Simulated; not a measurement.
Q: Sc$_{2}$Si$_{2}$O$_{7}$ in space group C2/m (No. 12; Pearson symbol mS22) is relaxed with DFT-PBEsol with PAW potentials. What lattice parameters of the conventional cell result?

A: a = 6.479 Å, b = 8.489 Å, c = 4.695 Å, β = 102.7°.

Q: Give the free coordinates with the occupied sites.

A: In one choice of origin and axes:

```json
[
 {"atom": "Sc", "site": "4g", "symmetry": "2", "x": "0.0000", "y": "0.3095", "z": "0.0000"},
 {"atom": "Si", "site": "4i", "symmetry": "m", "x": "0.2261", "y": "0.0000", "z": "0.4073"},
 {"atom": "O", "site": "8j", "symmetry": "1", "x": "0.2364", "y": "0.1588", "z": "0.2119"},
 {"atom": "O", "site": "2c", "symmetry": "2/m", "x": "0.5000", "y": "0.5000", "z": "0.5000"},
 {"atom": "O", "site": "4i", "symmetry": "m", "x": "0.1031", "y": "0.5000", "z": "0.2786"}
]
```

Q: Is it a metal or does it have a gap at this level?

A: A gap of 4.43 eV, indirect.

The first step of the workflow began from a Materials Project structure, measured or hypothetical; the Crystallography Open Database files this formula in space group No. 12, but the cells were not matched. Whether it is the stable phase at ambient conditions was not checked. Symmetry was held in the PBEsol relaxation; its stability against distortions is not shown here. The run is not spin-polarised.

Potentials: the later of the program's two PAW sets.
